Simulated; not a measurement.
**RaGa2 (AlB2-type structure)**

Computed with an electronic-structure code (plane waves, PAW, 600 eV cutoff): PBEsol, scalar-relativistic, no spin polarisation, 8×8×6 k-mesh, Gaussian smearing of 0.05 eV; PAW files: the program's generated set soft_2.

```xyz
3
Lattice="4.4112 0.0000 0.0000 -2.2056 3.8202 0.0000 0.0000 0.0000 5.2349" Properties=species:S:1:pos:R:3 pbc="T T T"
Ra    0.0000    0.0000    0.0000
Ga    0.0000    2.5468    2.6175
Ga    2.2056    1.2734    2.6175
```

The cell came from substitution into a structure type; no database entry of this phase was matched, which doesn't show that none exists.

Q: Which orbitals carry the states at the Fermi level, and how many states are there?

A: Within 0.1 eV of it: Ga 4p 92 % (shares among the projected shells). The Fermi level sits on a steep edge: the density of states is 1.0, 1.7 and 2.9 states/eV per cell at −0.1, 0 and +0.1 eV.

Density of states (tetrahedra, averaged over 0.4 eV; states/eV per cell of 3 atoms; energy in eV from the Fermi level; projections on Löwdin-orthogonalised atomic orbitals, summed over sites):

```
    E  total  Ga 4p  Ga 4s  Ra 7s  Ra 6p  Ra 6s
-5.65   0.15   0.06   0.09   0.00   0.00   0.00
-5.25   0.92   0.38   0.48   0.02   0.03   0.00
-4.85   0.92   0.40   0.47   0.01   0.03   0.00
-4.45   0.64   0.29   0.32   0.01   0.01   0.00
-4.05   0.49   0.22   0.24   0.00   0.01   0.00
-3.65   0.41   0.19   0.20   0.00   0.00   0.00
-3.25   0.36   0.18   0.16   0.01   0.00   0.00
-2.85   0.54   0.30   0.15   0.05   0.01   0.01
-2.45   0.57   0.39   0.10   0.05   0.01   0.01
-2.05   1.03   0.76   0.10   0.09   0.03   0.02
-1.65   1.87   1.47   0.13   0.12   0.06   0.03
-1.25   1.55   1.27   0.10   0.07   0.04   0.01
-0.85   2.68   2.25   0.06   0.11   0.09   0.00
-0.45   2.07   1.77   0.02   0.07   0.07   0.00
-0.05   1.67   1.33   0.02   0.05   0.05   0.00
 0.35   2.05   1.30   0.04   0.11   0.04   0.01
 0.75   1.32   0.60   0.04   0.17   0.01   0.00
 1.15   0.70   0.28   0.07   0.08   0.00   0.00
 1.55   1.03   0.48   0.20   0.05   0.01   0.00
 1.95   2.56   1.00   0.45   0.18   0.02   0.01
 2.35   1.16   0.38   0.18   0.08   0.01   0.00
 2.75   2.10   0.61   0.30   0.21   0.01   0.00
 3.15   2.14   0.53   0.21   0.23   0.01   0.01
 3.55   2.40   0.48   0.19   0.26   0.01   0.01
 3.95   3.20   0.56   0.20   0.25   0.01   0.01
 4.35   3.10   0.50   0.17   0.16   0.01   0.00
 4.75   2.86   0.50   0.16   0.13   0.01   0.00
 5.15   2.91   0.56   0.16   0.13   0.01   0.00
```

Spin–orbit coupling, which matters for such heavy elements, is left out.

Timing: the PBEsol single point behind this (3 atoms in its input) needed 15 s of wall time on 4 threads (processor not recorded). The program was a development build.
